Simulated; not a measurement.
SiBW in space group Cmcm (No. 63; Si on 4c, B on 4c, W on 4c) at seven volumes, plane-wave PAW r²SCAN, shape and atoms relaxed at each. One row is withheld.

```
V (Å³/atom)  P (GPa)
-----------  -------
9.979          32.06
10.308             ?
10.636          9.00
10.965         -0.02
11.294         -7.69
11.623        -14.19
11.952        -19.65
```

Problem. Fit the shown pressures and predict the withheld one.

Solution. Third-order Birch–Murnaghan: P = (3/2)B₀(x^(7/2) − x^(5/2))[1 + (3/4)(B′ − 4)(x − 1)] with x = (V₀/V)^(2/3). Least squares on the six rows gives V₀ = 10.964 Å³/atom, B₀ = 276.2 GPa, B′ = 4.45. At V = 10.308, x = 1.0420 and P = 19.55 GPa. The run itself gave 19.61 GPa.

The start of the workflow was typed in or built on a structure type; neither database checked (COD, Materials Project) lists it. Whether it is the stable phase at ambient conditions was not checked. Symmetry was held in the r²SCAN relaxation; whether a distortion lowers the energy is not shown. The run is not spin-polarised. Scalar-relativistic: spin–orbit coupling is off unless named, which matters more the heavier the elements.

Potentials: the earlier of the program's two PAW sets. The files were generated under PBE; for other functionals the program regenerates the frozen cores, and for LDA and PBEsol the local potential too.
